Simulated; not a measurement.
CaSnF6:
```cif
data_CaF6Sn
_chemical_formula_sum 'Ca1 Sn1 F6'
_space_group_name_H-M_alt 'P 1'
_space_group_IT_number 1
_cell_length_a 5.80706
_cell_length_b 5.80706
_cell_length_c 5.80706
_cell_angle_alpha 53.661
_cell_angle_beta 53.661
_cell_angle_gamma 53.661
loop_
_space_group_symop_operation_xyz
  'x, y, z'
loop_
_atom_site_label
_atom_site_type_symbol
_atom_site_fract_x
_atom_site_fract_y
_atom_site_fract_z
_atom_site_occupancy
Ca1 Ca 0.00000 0.00000 0.00000 1
Sn1 Sn 0.50000 0.50000 0.50000 1
F1 F 0.59563 0.26558 0.87094 1
F2 F 0.40437 0.73442 0.12906 1
F3 F 0.26558 0.87094 0.59563 1
F4 F 0.73442 0.12906 0.40437 1
F5 F 0.87094 0.59563 0.26558 1
F6 F 0.12906 0.40437 0.73442 1
```

Relaxed with LDA.

Problem. Decompose the optical modes at the zone centre into irreducible representations, and say which are infrared and Raman allowed.

Solution. Point group -3: Γ_opt = 3Ag + 4Au + 3Eg + 4Eu. Infrared: Au, Eu. Raman: Ag, Eg.

Problem. Assign frequencies (DFPT, plane-wave PAW LDA; without the LO–TO term).

Solution. Eg 99, Eu 128, Au 145, Ag 178, Eu 182, Au 199, Ag 240, Eg 259, Eu 308, Au 325, Eg 486, Eu 553, Au 559, Ag 602 cm⁻¹.

Space group R-3. The workflow started from a Materials Project entry (that database holds measured and hypothetical structures alike); the Crystallography Open Database copy checked does not list it. Its standing as an ambient phase is unchecked. The cell was relaxed with LDA under the symmetry of its start; phonons on a q-mesh show no instability. Spin–orbit coupling is left out wherever it is not named.

Potentials: the later of the program's two PAW sets.
